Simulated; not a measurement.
A starting guess for Ti$_{3}$CuC$_{2}$:

```xyz
12
Lattice="3.0700 0.0000 0.0000 -1.5350 2.6587 0.0000 0.0000 0.0000 18.1000" Properties=species:S:1:pos:R:3 pbc="T T T"
Ti     1.5350     0.8862     6.6051
Ti     0.0000     1.7725    11.4949
Ti     0.0000     1.7725    15.6551
Ti     1.5350     0.8862     2.4449
Ti     0.0000     0.0000     9.0500
Ti     0.0000     0.0000     0.0000
Cu     0.0000     0.0000    13.5750
Cu     0.0000     0.0000     4.5250
C      0.0000     1.7725     7.7379
C      1.5350     0.8862    10.3621
C      1.5350     0.8862    16.7879
C      0.0000     1.7725     1.3121
```

What pressure and largest force component does r²SCAN in a plane-wave PAW code find here?

-4.9 GPa and 0.37 eV/Å.

Cell and atoms are relaxed under the start's symmetry. What changes?

The volume shrinks by 2.5 % and the energy changes by -6 meV/atom; space group P6_3/mmc. Structure at the end of this first relaxation, on a coarse k-mesh:
```xyz
12
Lattice="3.0556 0.0000 0.0000 -1.5278 2.6462 0.0000 0.0000 0.0000 17.8124" Properties=species:S:1:pos:R:3 pbc="T T T"
Ti     1.5278     0.8821     6.5028
Ti     0.0000     1.7642    11.3096
Ti     0.0000     1.7642    15.4090
Ti     1.5278     0.8821     2.4034
Ti     0.0000     0.0000     8.9062
Ti     0.0000     0.0000     0.0000
Cu     0.0000     0.0000    13.3593
Cu     0.0000     0.0000     4.4531
C      0.0000     1.7642     7.6126
C      1.5278     0.8821    10.1998
C      1.5278     0.8821    16.5188
C      0.0000     1.7642     1.2936
```

The start of the workflow was typed in or built on a structure type; neither database checked (COD, Materials Project) lists it. Its standing as an ambient phase is unchecked. Symmetry was held in the r²SCAN relaxation; whether a distortion lowers the energy is not shown. No spin polarisation was allowed.

Potentials: the earlier of the program's two PAW sets. The files were generated under PBE; for other functionals the program regenerates the frozen cores, and for LDA and PBEsol the local potential too.
